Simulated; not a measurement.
In the unnamed program at the PBE level (PAW), Si in the hexagonal phase (P6_3/mmc; Si on 4f) relaxes to a = 3.852 Å, c = 6.365 Å. Si has 4 nearest neighbours from 2.36 Å (tetrahedral).

It is gapped at this level: 0.45 eV (indirect). The valence maximum lies at Γ and the conduction minimum at M (3 equivalent valleys).

The bulk modulus is 88.5 GPa. The relaxed-ion elastic constants in GPa are C11 = 181, C12 = 49.0, C13 = 33.5, C33 = 205, C44 = 48.6. The elastic constants imply a Debye temperature near 625 K.

The workflow started from a Materials Project entry (that database holds measured and hypothetical structures alike); the Crystallography Open Database copy checked does not list it. It is not the phase usual at ambient conditions (space group No. 227). The cell was relaxed with PBE under the symmetry of its start; its stability against distortions is not shown here.

Potentials: the later of the program's two PAW sets.
